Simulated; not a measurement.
**Property card for Ni₃SnN**

Ni$_{3}$SnN:
```
Ni3SnN
1.0
    3.84814     0.00000     0.00000
    0.00000     3.84814     0.00000
    0.00000     0.00000     3.84814
Ni Sn N
3 1 1
Cartesian
  0.00000   1.92407   1.92407
  1.92407   0.00000   1.92407
  1.92407   1.92407   0.00000
  0.00000   0.00000   0.00000
  1.92407   1.92407   1.92407
```

Space group Pm-3m (No. 221), anti-perovskite; conventional cell a = b = c = 3.8481 Å, α = β = γ = 90.00°.

Method: the unnamed program at the PBEsol level (PAW). The cell and atoms are relaxed at this level. Other levels are named where they apply.

Cell and energy:

```json
{
  "volume_per_atom": "11.40 Å³",
  "density": "9.00 g/cm³",
  "Formation energy from the elements (no fitted shifts)": "-0.075 eV/atom"
}
```

Electronic structure:

```json
{
  "electronic_character": "metallic (no gap)",
  "Density of states at the Fermi level": "0.86 states/eV per atom (mean over ±0.08 eV)",
  "Gap with spin–orbit coupling": "none (metallic)"
}
```

Mechanics:

```json
{
 "Bulk modulus (Birch–Murnaghan fit)": "200 GPa",
 "Pressure derivative B′": "4.9",
 "Elastic constants (relaxed ions, GPa)": "C11 = 300, C12 = 150, C44 = 39.7",
 "mechanical_stability": "stable (all eigenvalues of C positive)",
 "hill_bulk_and_shear_moduli": "200 and 51.3 GPa",
 "Young's modulus": "142 GPa",
 "Poisson's ratio": "0.38",
 "debye_temperature_from_the_elastic_constants": "357 K"
}
```

Phonons:

```json
{
  "highest_zone_centre_frequency": "505 cm⁻¹",
  "zone_centre_stability": "unstable, softest mode 51i cm⁻¹"
}
```

The first step of the workflow began from a Materials Project structure, measured or hypothetical; the Crystallography Open Database copy checked does not list it. Whether it is the stable phase at ambient conditions was not checked. The cell was relaxed with PBEsol under the symmetry of its start. No spin polarisation was allowed. With an odd number of electrons in the cell and no spin polarisation, the count alone makes it a metal. As this level gives no gap, shear constants depend on the k-mesh and smearing (Fermi–Dirac, 0.1 eV here). As this level gives no gap, phonon frequencies hold no LO–TO term and depend on the k-mesh and smearing (Fermi–Dirac, 0.1 eV here). On the denser mesh and wider smearing of the elastic run this cell carries a stress of 0.4 GPa. The references are the lowest solids computed at this level, not always the standard phases (solids in place of the gases). Spin–orbit coupling is left out wherever it is not named.

Potentials: the later of the program's two PAW sets.
